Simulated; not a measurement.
InCo3SnS2:
```
InCo3SnS2
1.0
    2.60863     1.50609     4.46333
   -2.60863     1.50609     4.46333
    0.00000    -3.01218     4.46333
In Co Sn S
1 3 1 2
Direct
  0.50000   0.50000   0.50000
  0.00000   0.50000   0.50000
  0.50000   0.00000   0.50000
  0.50000   0.50000   0.00000
  0.00000   0.00000   0.00000
  0.22019   0.22019   0.22019
  0.77981   0.77981   0.77981
```

Relaxed with PBEsol. Special points in fractions of this cell's reciprocal vectors: Γ (0.000, 0.000, 0.000); T (0.500, 0.500, 0.500); H2 (0.757, 0.243, 0.500); H0 (0.500, -0.243, 0.243); L (0.500, 0.000, 0.000); S0 (0.371, -0.371, 0.000); S2 (0.629, 0.000, 0.371); F (0.500, 0.000, 0.500).

**Question.** List the band energies nearest the valence-band maximum at these points for DFT-PBEsol with PAW potentials.

**Answer.** In eV from the valence-band maximum; about four levels below and three above (degenerate sets whole), none deeper than 8.9 eV; points with the same levels are listed once.

```csv
k,below,above
Γ,-1.09 -1.09 -0.69 -0.57 -0.57,0.21 0.43 0.43
T,-0.62 -0.62 -0.18 -0.18,0.21 0.79 0.79
H2,-0.83 -0.58 -0.55 -0.40,0.52 0.72 2.07
L,-0.85 -0.62 -0.58 0.00,0.68 1.12 1.59
S0,-0.96 -0.96 -0.55 -0.41 -0.40,0.20 1.05 2.16
F,-0.73 -0.72 -0.59 -0.46,0.15 1.39 1.60
```

Space group R-3m. The workflow started from a Materials Project entry (that database holds measured and hypothetical structures alike); the Crystallography Open Database copy checked does not list it. Its standing as an ambient phase is unchecked. The cell was relaxed with PBEsol under the symmetry of its start; whether a distortion lowers the energy is not shown. The run is not spin-polarised. Spin–orbit coupling is left out wherever it is not named.

Potentials: the later of the program's two PAW sets.
